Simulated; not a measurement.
ZnO (zinc blende, F-43m) at seven volumes, DFT-PBE with PAW potentials, scaled uniformly. One row is withheld.

| V (Å³/atom) | P (GPa) | gap on the k-mesh (eV) |
|---|---|---|
| 11.203 | 15.00 | 0.77 |
| 11.573 | 9.16 | 0.72 |
| 11.942 | 4.21 | 0.68 |
| 12.311 | 0.01 | 0.64 |
| 12.681 | -3.56 | 0.60 |
| 13.050 | -6.60 | 0.56 |
| 13.419 | ? | ? |

Task: Fit the shown pressures and predict the withheld one.

Result: P = (3/2)B₀(x^(7/2) − x^(5/2))[1 + (3/4)(B′ − 4)(x − 1)] with x = (V₀/V)^(2/3). Least squares on the six rows gives V₀ = 12.312 Å³/atom, B₀ = 129 GPa, B′ = 4.41. At V = 13.419, x = 0.9442 and P = -9.19 GPa. The run itself gave -9.18 GPa.

Task: Do the same for the gap.

Result: A parabola in y = ln(V/V₀) gives E_g = 0.64 + (-1.3)y + (0)y² eV; at y = 0.0861 the fit gives 0.52 eV before its coefficients are rounded as printed here. The run gave 0.52 eV.

A made-up cell: these elements were put on the sites of a structure type; the Crystallography Open Database files this formula in space group No. 216, but the cells were not matched. It is not the phase usual at ambient conditions (space group No. 186). The PBE relaxation kept the symmetry of its start; phonons on a q-mesh show no instability.

Potentials: the later of the program's two PAW sets.
